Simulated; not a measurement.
GaN (zinc blende, F-43m) at seven volumes, the unnamed program at the LDA level (PAW), scaled uniformly. One row is withheld.

```json
[
 {"V (Å³/atom)": "10.060", "P (GPa)": "?", "gap on the k-mesh (eV)": "?"},
 {"V (Å³/atom)": "10.392", "P (GPa)": "14.33", "gap on the k-mesh (eV)": "2.36"},
 {"V (Å³/atom)": "10.723", "P (GPa)": "6.59", "gap on the k-mesh (eV)": "2.15"},
 {"V (Å³/atom)": "11.055", "P (GPa)": "0.00", "gap on the k-mesh (eV)": "1.96"},
 {"V (Å³/atom)": "11.387", "P (GPa)": "-5.60", "gap on the k-mesh (eV)": "1.76"},
 {"V (Å³/atom)": "11.718", "P (GPa)": "-10.37", "gap on the k-mesh (eV)": "1.58"},
 {"V (Å³/atom)": "12.050", "P (GPa)": "-14.42", "gap on the k-mesh (eV)": "1.40"}
]
```

Fit the shown pressures and predict the withheld one.

P = (3/2)B₀(x^(7/2) − x^(5/2))[1 + (3/4)(B′ − 4)(x − 1)] with x = (V₀/V)^(2/3). Least squares on the six rows gives V₀ = 11.055 Å³/atom, B₀ = 202 GPa, B′ = 4.40. At V = 10.060, x = 1.0649 and P = 23.46 GPa. The run itself gave 23.42 GPa.

Do the same for the gap.

A parabola in y = ln(V/V₀) gives E_g = 1.95 + (-6.5)y + (1)y² eV; at y = -0.0943 that is 2.57 eV. The run gave 2.57 eV.

The LDA relaxation kept the symmetry of its start; phonons on a q-mesh show no instability. Spin–orbit coupling is left out wherever it is not named.

Potentials: the later of the program's two PAW sets.
